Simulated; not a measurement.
ZnO (rock salt, Fm-3m) at seven volumes, plane-wave PAW r²SCAN, scaled uniformly. One row is withheld.

```json
[
 {"V (Å³/atom)": "8.841", "P (GPa)": "22.39", "gap on the k-mesh (eV)": "2.09"},
 {"V (Å³/atom)": "9.132", "P (GPa)": "13.67", "gap on the k-mesh (eV)": "1.91"},
 {"V (Å³/atom)": "9.423", "P (GPa)": "?", "gap on the k-mesh (eV)": "?"},
 {"V (Å³/atom)": "9.715", "P (GPa)": "0.00", "gap on the k-mesh (eV)": "1.59"},
 {"V (Å³/atom)": "10.006", "P (GPa)": "-5.34", "gap on the k-mesh (eV)": "1.45"},
 {"V (Å³/atom)": "10.298", "P (GPa)": "-9.89", "gap on the k-mesh (eV)": "1.31"},
 {"V (Å³/atom)": "10.589", "P (GPa)": "-13.74", "gap on the k-mesh (eV)": "1.18"}
]
```

Question: Fit the shown pressures and predict the withheld one.

Answer: P = (3/2)B₀(x^(7/2) − x^(5/2))[1 + (3/4)(B′ − 4)(x − 1)] with x = (V₀/V)^(2/3). Least squares on the six rows gives V₀ = 9.715 Å³/atom, B₀ = 193 GPa, B′ = 4.42. At V = 9.423, x = 1.0206 and P = 6.30 GPa. The run itself gave 6.28 GPa.

Question: Do the same for the gap.

Answer: A parabola in y = ln(V/V₀) gives E_g = 1.59 + (-5.0)y + (3)y² eV; at y = -0.0305 that is 1.75 eV. The run gave 1.75 eV.

This is a known high-pressure phase of the composition, relaxed here at zero pressure before the volume was scaled; thermal motion is left out. Symmetry was held in the r²SCAN relaxation; its stability against distortions is not shown here. The volume moved by 16 % from the start of the relaxation.

Potentials: the later of the program's two PAW sets.
